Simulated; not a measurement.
CdSe4 and its competing phases

Computed with DFT PBE, scalar-relativistic, plane waves, PAW. All cells share a 420 eV cutoff and Γ-centred k meshes spaced at most about 0.3 Å⁻¹ (about 0.25 or finer for metals, 2π included). No spin polarisation.

Energies over the elements count from the elements' standard structures at the same level, with no fitted energy shifts.

Temperature and zero-point effects are left out. Weakly bound directions are ill-defined at this level, which has no dispersion term (CdSe4 I4/mmm). The reference form of Se is held partly by dispersion forces, which this level lacks.

The competitors are the elements and 2 reference phases of this chemical system (from databases or known types: CdSe, CdSe2), relaxed at the same level; other known phases may be missing.

The candidate was reached from: PbF4 type (I4/mmm).

```xyz
5
Lattice="-2.7453 2.7453 4.6945 2.7453 -2.7453 4.6945 2.7453 2.7453 -4.6945" Properties=species:S:1:pos:R:3 pbc="T T T"
Cd    0.0000    0.0000    0.0000
Se    0.0000    0.0000    3.5374
Se    0.0000    0.0000    5.8516
Se    0.0000    2.7453    0.0000
Se    2.7453    0.0000    0.0000
```

**Question.** Where does it stand against these competitors?

**Answer.** Not stable. Its formation energy is 0.231 eV/atom. The lowest competing mixture at this composition is this:

| phase | space group | source | share of atoms | ΔE_f (eV/atom) |
| --- | --- | --- | --- | --- |
| Se | - | element | 0.6000 | 0.000 |
| CdSe | F-43m (No. 216) | Materials Project | 0.4000 | -0.633 |

The mixture lies at -0.253 eV/atom, and the candidate lies 0.48 eV/atom above it. The candidate matches no cell in the subsets of the Crystallography Open Database and the Materials Project at hand. The margin is far too high for a likely synthesis. It holds Se–Se pairs (shortest 2.31 Å).
